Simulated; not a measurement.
Unnamed-code input:

Unnamed-code input:
```yaml
crystal:
  lattice:
    - [2.4683804884, 0.0, 0.0]
    - [-1.2341902442, 2.1376802092, 0.0]
    - [0.0, 0.0, 8.0378371469]
  atoms:
    - { symbol: Co, position: [0.0, 0.0, 0.0] }
    - { symbol: Co, position: [0.0, 0.0, 0.5] }
    - { symbol: Co, position: [0.3333333333, 0.6666666667, 0.25] }
    - { symbol: Co, position: [0.6666666667, 0.3333333333, 0.75] }
kpoints:
  mp_grid: { grid: [19, 19, 5] }
hamiltonian:
  xc: r2scan
  dispersion: d4
  pseudopotentials: { kind: paw }
magnetization: { spin_polarized: true }
scf:
  occupations: { method: gaussian, width: 0.1 }
relax:
  f_tol: 0.01
  max_steps: 60
  cell: { stress_tol: 0.03 }
output: { eigenvalues: true, populations: true }
```

Output (shortened):

```
Relaxation: its limit of steps is 60 (relax.max_steps)
Pseudopotentials: kind: paw
Pseudopotential: Co, paw, valence charge 17
Functional definition: r2SCAN
Crystal: 4 atoms, lattice volume = 42.413 Å³
Basis set: ecut = 500 eV, 1091 PW (Γ), exchange–correlation on 80×80×240 points (64 copies of the dense FFT grid, shifted against one another)
Bands: 46, of which v1, the nominal top of the filled ones, is band 34 counted from 1 (33 counted from 0)
Symmetry: 24 space group operations
Space group: P63/mmc (ITA 194), of the structure as read, at distance tolerance 3.5e-5 Å
k-points: 120 of 1805
PAW frozen core: Co, regenerated for the run's functional
Initial density: superposition of atomic densities (chi_scale 0.1, normalization cell)
Initial wavefunctions: pseudopotential atomic-orbital guess
Eigensolver: davidson
Functional: x = r2scan, c = r2scan; τ floored in thin density (d = 2e-4 eV/Å³)
Mixer restart at iter 1: flushing history
all-band conjugate gradients solve this SCF's bands
spin=Collinear: Kerker preconditioning applied to the charge; magnetization (m = ρ↑ − ρ↓) channel mixes plain (no charge-response kernel on spin).
Mixer restart at iter 3: flushing history
SCF 1 converged in 21 iterations: F = -20526.754877 eV  dr2 = 5.42e-9
relax step   1: F+E_penalty+E_count = -20526.75487708 eV  Δ(F+E_penalty+E_count) = +0.000e0 eV  max|allowed force component| = 2.313e-18 eV/Å  Δτ_max = 0.0000 Å  P = -0.200 GPa  Ω = 42.413 Å³  (21 SCF iters, dr2 threshold 1.00e-7 eV, accepted)
density extrapolation: transplant  |δρ|_rms = 8.143e-2 e/Å³  SAD shift = 1.921e-3 e/Å³
Crystal: 4 atoms, lattice volume = 42.393 Å³
Initial density: handed on by an earlier stage of this run
Initial wavefunctions: those handed on with the density
SCF 2 converged in 7 iterations: F = -20526.755066 eV  dr2 = 5.86e-8
relax step   2: F+E_penalty+E_count = -20526.75506648 eV  Δ(F+E_penalty+E_count) = -1.894e-4 eV  max|allowed force component| = 2.313e-18 eV/Å  Δτ_max = 0.0000 Å  P = -0.105 GPa  Ω = 42.393 Å³  energy of the carried Pulay correction = +1.790e-5 eV  (7 SCF …
density extrapolation: transplant  |δρ|_rms = 8.133e-2 e/Å³  SAD shift = 2.537e-3 e/Å³
Crystal: 4 atoms, lattice volume = 42.371 Å³
SCF 3 converged in 7 iterations: F = -20526.755168 eV  dr2 = 7.90e-8
relax step   3: F+E_penalty+E_count = -20526.75516808 eV  Δ(F+E_penalty+E_count) = -1.016e-4 eV  max|allowed force component| = 6.361e-18 eV/Å  Δτ_max = 0.0000 Å  P = -0.003 GPa  Ω = 42.371 Å³  energy of the carried Pulay correction = +3.722e-5 eV  (7 SCF …
Crystal: 4 atoms, lattice volume = 42.371 Å³
Basis set: ecut = 500 eV, 1091 PW (Γ), exchange–correlation on 72×72×240 points (64 copies of the dense FFT grid, shifted against one another)
Initial wavefunctions: pseudopotential atomic-orbital guess (no wavefunctions were taken with the density)
SCF 4 converged in 15 iterations: F = -20526.755133 eV  dr2 = 1.25e-11
relax step   4: F+E_penalty+E_count = -20526.75513251 eV  Δ(F+E_penalty+E_count) = +3.557e-5 eV  max|allowed force component| = 4.626e-18 eV/Å  Δτ_max = 0.0000 Å  P = -0.005 GPa  Ω = 42.371 Å³  stress off target by 7.50e-3 GPa  SCF on the basis re-selected at …
the relaxation's final electronic state is not compared with the one that a single-point calculation of its input finds at the relaxed geometry …
SCF converged after 15 iterations
Stability not checked (another_mixer)
Magnetization: 7.1036 μB (37.5518 up, 30.4482 down)
Absolute magnetization: 8.2371 μB (∫|ρ↑−ρ↓|, with the PAW one-centre terms)
Spin contamination: 0.2412 ħ² per cell (⟨S²⟩ above its minimum at these occupations)
Per-site moments (μB) at R_I (Å): [(1.8829648078178474, 1.0168442181324067), (1.8829648078178478, 1.0168442181324067), (1.9183870024592733, 1.0168442181324067), (1.9183870024592726, 1.0168442181324067)]
Free energy (F): -20526.755133 eV
Harris-Foulkes:  -20526.755133 eV  (|F-HF|=7.28e-12)
Internal energy: -20526.742087 eV  (E = F + TS)
E sigma→0 (E₀):  -20526.748610 eV
Entropy (-TS):   -0.013046 eV (-3.261 meV/atom)
Fermi energy:    19.416841 eV
--- Per-component energies (eV) ---
  E_band       = -1041.986140
  E_kinetic    = 1818.592664
  E_local      = -11197.815382  (includes V_loc(G=0)·N_el)
  E_nonlocal   = 1824.394240
  E_hartree    = 4702.370374
  E_xc         = -631.614028
  E_vxc        = -921.338540  (∫ρ·V_xc dr)
  E_paw        = -6095.283320  (= ΣΔE_a)
  E_vpaw       = -2029.530138  (= ΣTr[D̂ρ^β])
  E_aug_tail   = 0.000145  (compensation charges beyond the density's cutoff)
  E_vtau       = 58.970104  (kinetic-family band-sum trace: ∫τ·v_τ [+ j·A + Jᵃ·Aᵃ] dr)
  E_ewald      = -10945.610053
  E_disp       = -0.595901  (pairwise vdW)
  E_core_change = -1.180825  (= ΣΔE_core)
  E_smearing   = -0.013046  (= −TS)
  E_closure    = 0.000000  (closes the sum)
  Σ components = -20526.755133   (vs F -20526.755133, Δ=0.00e0)
--- Forces (eV/Å), atoms counted from 1 ---
  atom   1  Co     0.00000000     0.00000000     0.00000000
  atom   2  Co     0.00000000     0.00000000     0.00000000
  atom   3  Co     0.00000000     0.00000000     0.00000000
  atom   4  Co     0.00000000     0.00000000     0.00000000
  max |Σ_I F_I| component: 2.31e-18 eV/Å
--- Stress (GPa, compression-positive) ---
       -0.003210       0.000000       0.000000
        0.000000      -0.003210       0.000000
        0.000000       0.000000      -0.007502
  P = ⅓ Tr σ = -0.0046 GPa (-0.046 kbar)
  The stress holds the Pulay correction. Without it, at fixed plane waves, as pw.x and ABINIT print it: P = -0.1513 GPa
  The stress includes an estimate of the error left by incomplete SCF convergence (largest component 0.0000 GPa).
--- Band table (eV; the first three rows and the last of 240) ---
  k-point 0 ↑: bands = ["-81.1170", "-81.1083", "-81.0210", "-81.0122", "-43.0686", "-42.9574", "-42.8031", "-42.7462", "-42.7462", "-42.7360", "-42.7360", "-42.6894", "-42.6885", "-42.6885", "-42.6782", "-42.6782", "9.6572", "11.9439", "11.9854", "13.3811", …
  k-point 1 ↑: bands = ["-81.1162", "-81.1092", "-81.0201", "-81.0130", "-43.0610", "-42.9740", "-42.7862", "-42.7454", "-42.7454", "-42.7371", "-42.7371", "-42.6972", "-42.6873", "-42.6873", "-42.6791", "-42.6791", "9.7624", "11.2277", "12.6448", "13.3678", …
  k-point 2 ↑: bands = ["-81.1142", "-81.1115", "-81.0178", "-81.0151", "-43.0394", "-43.0075", "-42.7521", "-42.7431", "-42.7431", "-42.7399", "-42.7399", "-42.7195", "-42.6845", "-42.6845", "-42.6814", "-42.6814", "10.0732", "10.5733", "13.0981", "13.3019", …
  k-point 119 ↓: bands = ["-77.9879", "-77.9878", "-77.9429", "-77.9428", "-39.9728", "-39.9666", "-39.9609", "-39.9453", "-39.9035", "-39.8898", "-39.8811", "-39.8649", "-39.7718", "-39.7690", "-39.7520", "-39.7352", "15.9850", "16.0166", "16.1619", …
  band table: 46 of 46 bands, residual norms ≤ 1.0e-3 eV
--- Relaxed structure (3 steps of the walk, 3 accepted, 1 SCFs on fresh bases) ---
  F+E_penalty+E_count = -20526.75513251 eV   max|allowed force component| = 4.626e-18 eV/Å   (the final SCF, on the basis selected at the relaxed cell)
to start a new deck from the relaxed geometry:
  cell:  # Å, volume = 42.3713 Å³
    - [2.4652118101089497, 0.0, 0.0]
    - [-1.2326059050544749, 2.13493605326377, 0.0]
    - [0.0, 0.0, 8.050687088940691]
  atoms:
    - { symbol: Co, position: [0.0, 0.0, 0.0] }
    - { symbol: Co, position: [0.0, 0.0, 0.5] }
    - { symbol: Co, position: [0.33333333333333326, 0.6666666666666666, 0.25] }
    - { symbol: Co, position: [0.6666666666666667, 0.33333333333333326, 0.75] }
--- Löwdin populations: 4 sites ---
  site symbol       q [e]    m [muB]
     0     Co     16.7647     1.8634
     1     Co     16.7647     1.8634
     2     Co     16.7528     1.8917
     3     Co     16.7528     1.8917
  spilling = 0.014193 (of n_electrons = 68.000000)
```

Cost: around 4 core-minutes (rough) on shared cores.

Space group P6_3/mmc (dhcp (α-La type)). The first step of the workflow began from a Materials Project structure, measured or hypothetical. Its sites differ from those of the usual phase in this space group: another stacking or structure type. The r²SCAN+D4 relaxation kept the symmetry of its start; whether a distortion lowers the energy is not shown. The run started spin-polarised, from site moments left out of the input above, and ended ferromagnetic, an order chosen from 5 collinear starts compared on coarse meshes (ties went to the first, and starts can fall back to one state), not a proven ground state. For itinerant 3d metals, meta-GGAs of the SCAN family and hybrids are commonly reported to give too large moments. The pairwise dispersion correction was not fitted to metals.

Potentials: the later of the program's two PAW sets.

The unnamed code is a plane-wave DFT program.
